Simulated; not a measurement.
Question: Each is relaxed and computed with DFT-PBEsol with PAW potentials. Which is the only metal?
(A) AlInSb2, R3m (Al on 3a, In on 3a, Sb on 3a, Sb on 3a)
(B) Sc3InB, anti-perovskite
(C) Rb2LiInCl6, Fm-3m (Rb on 8c, Li on 4b, In on 4a, Cl on 24e)
(D) Ca3SbN, anti-perovskite

Answer: B, Sc3InB, anti-perovskite. Sc3InB: metal; Rb2LiInCl6: gap 2.89 eV (direct); AlInSb2: gap 0.41 eV (direct); Ca3SbN: gap 0.33 eV (direct). Standing as an ambient phase not checked: Sc3InB, anti-perovskite; Rb2LiInCl6, Fm-3m (Rb on 8c, Li on 4b, In on 4a, Cl on 24e); AlInSb2, R3m (Al on 3a, In on 3a, Sb on 3a, Sb on 3a); Ca3SbN, anti-perovskite. Perhaps ordered models of mixed-site phases: AlInSb2, R3m (Al on 3a, In on 3a, Sb on 3a, Sb on 3a). All cells were relaxed under the symmetry of their starts (and spin orders); stability against distortions was not tested throughout. Rows with no word on spin ran without spin polarisation. Scalar-relativistic: spin–orbit coupling is off unless named, which matters more the heavier the elements.

Potentials: the later of the program's two PAW sets.
